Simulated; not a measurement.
InP (CsCl type, space group No. 221) under volume change, PBEsol (plane waves, PAW), scaled uniformly.

```json
[
 {"V (Å³/atom)": "17.683", "E − E(relaxed) (meV/atom)": "44.7", "P (GPa)": "8.89"},
 {"V (Å³/atom)": "18.266", "E − E(relaxed) (meV/atom)": "18.9", "P (GPa)": "5.43"},
 {"V (Å³/atom)": "18.849", "E − E(relaxed) (meV/atom)": "4.5", "P (GPa)": "2.55"},
 {"V (Å³/atom)": "19.432", "E − E(relaxed) (meV/atom)": "0.0", "P (GPa)": "0.00"},
 {"V (Å³/atom)": "20.014", "E − E(relaxed) (meV/atom)": "4.0", "P (GPa)": "-2.15"},
 {"V (Å³/atom)": "20.597", "E − E(relaxed) (meV/atom)": "15.1", "P (GPa)": "-3.87"},
 {"V (Å³/atom)": "21.180", "E − E(relaxed) (meV/atom)": "31.8", "P (GPa)": "-5.29"}
]
```

Task: What does a third-order Birch–Murnaghan fit give for V₀, B₀ and B′?

Result: V₀ = 19.43 Å³/atom, B₀ = 75.7 GPa, B′ = 4.7.

Space group Pm-3m (CsCl type). A made-up cell: these elements were put on the sites of a structure type; neither database checked (COD, Materials Project) lists it. It is not the phase usual at ambient conditions (space group No. 216). The PBEsol relaxation kept the symmetry of its start; its stability against distortions is not shown here.

Potentials: the earlier of the program's two PAW sets. The files were generated under PBE; for other functionals the program regenerates the frozen cores, and for LDA and PBEsol the local potential too.
